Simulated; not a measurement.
The relaxed structure here is a generated cell of Si2W: the first start was made by placing the elements on the sites of a structure type, and the end was not matched to a known phase here, so it may be hypothetical. Known forms of Si2W include space group No. 139.

The end point of a relaxation of Si2W. Space group I4/mcm (No. 140), AFLOW prototype A2B_tI12_140_h_a (C16, as in Al2Cu). All values below come from r2SCAN (plane waves to 500 eV, PAW, scalar-relativistic).

```cif
data_Si8W4
_chemical_formula_sum 'Si8 W4'
_space_group_name_H-M_alt 'I4/mcm'
_space_group_IT_number 140
_space_group_name_Hall '-I 4 2c'
_cell_length_a 5.98690
_cell_length_b 5.98690
_cell_length_c 5.15245
_cell_angle_alpha 90.000
_cell_angle_beta 90.000
_cell_angle_gamma 90.000
loop_
_atom_site_label
_atom_site_type_symbol
_atom_site_symmetry_multiplicity
_atom_site_Wyckoff_symbol
_atom_site_fract_x
_atom_site_fract_y
_atom_site_fract_z
_atom_site_occupancy
Si1 Si 8 h 0.35985 0.14015 0.00000 1
W1 W 4 a 0.00000 0.00000 0.25000 1
```
(The calculation used a cell of 6 atoms; values per cell refer to that cell.)

| Property | Result |
|---|---|
| Volume per atom | 15.39 Å³ |
| Band gap | zero (metallic) |
| Density of states at the Fermi level | about 0.12 states/eV/atom (0.05 eV Fermi–Dirac broadening, 12×12×12 k-mesh) |
| Shortest distances | Si–Si 2.37 Å; W–W 2.58 Å; Si–W 2.65 Å |
| k-mesh | 12×12×12 |

Band energies at high-symmetry points (eV from the Fermi level; labels of this space group; no spin-orbit coupling), from −5 eV up to 2.7 eV:

```json
[
 {"point": "Γ", "energies": "-4.59 -4.25 -3.54 -3.54 -2.61 -2.18 -1.66 -1.66 -0.63 -0.14 1.05"},
 {"point": "X", "energies": "-4.49 -4.38 -4.33 -4.29 -3.73 -2.80 -1.95 -1.87 -1.20 -0.87 0.63 2.45 2.55"},
 {"point": "M", "energies": "-4.68 -4.68 -2.43 -2.34 -1.06 -0.68 0.08 0.73 1.21 2.12 2.12"},
 {"point": "Z", "energies": "-4.60 -4.60 -2.81 -2.28 -1.03 -0.40 -0.05 0.34 1.56 1.83 1.83"},
 {"point": "Z0", "energies": "-4.60 -4.60 -2.81 -2.28 -1.03 -0.40 -0.05 0.34 1.56 1.83 1.83"},
 {"point": "P", "energies": "-3.69 -3.69 -2.85 -2.85 -2.79 -2.79 -1.95 -1.95 -0.44 -0.44 -0.22 -0.22"},
 {"point": "N", "energies": "-3.19 -3.19 -2.09 -2.09 -1.56 -1.56 -0.65 -0.65 1.34 1.34 1.85 1.85"}
]
```

No spin polarisation in the result.

The run could not lose the symmetry of its start: the end is stationary, and may be a saddle point rather than a minimum.
